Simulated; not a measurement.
Sn2Pt (cubic Laves (MgCu2 type), space group No. 227), PBEsol in a plane-wave PAW code, all energies at zero smearing, with the estimated change up to a 700 eV cutoff added, with one set of potentials and settings (totals compare only within such a set). Cell of 6 atoms (4 Sn, 2 Pt): -48566.159 eV.

```csv
element,reference phase,E (eV/atom)
Sn,"I4_1/amd, 2 atoms in the cell",-5949.8528
Pt,"Fm-3m, 1 atoms in the cell",-12385.3838
```

Formation energy per atom, worked out: (-48566.159 − 4×(-5949.8528) − 2×(-12385.3838))/6 = 0.670 eV/atom (65 kJ per mol of atoms), at 0 K, without zero-point energy or fitted corrections.

Space group Fd-3m (cubic Laves (MgCu2 type)). A made-up cell: these elements were put on the sites of a structure type; neither database checked (COD, Materials Project) lists it. COD files the formula under space group No. 225, so this cell is another polymorph or a model. Its standing as an ambient phase is unchecked. The PBEsol relaxation kept the symmetry of its start; whether a distortion lowers the energy is not shown. The run is not spin-polarised. The references are the lowest solids computed at this level, not always the standard phases. Spin–orbit coupling is left out wherever it is not named.

Potentials: the earlier of the program's two PAW sets. The files were generated under PBE; for other functionals the program regenerates the frozen cores, and for LDA and PBEsol the local potential too.
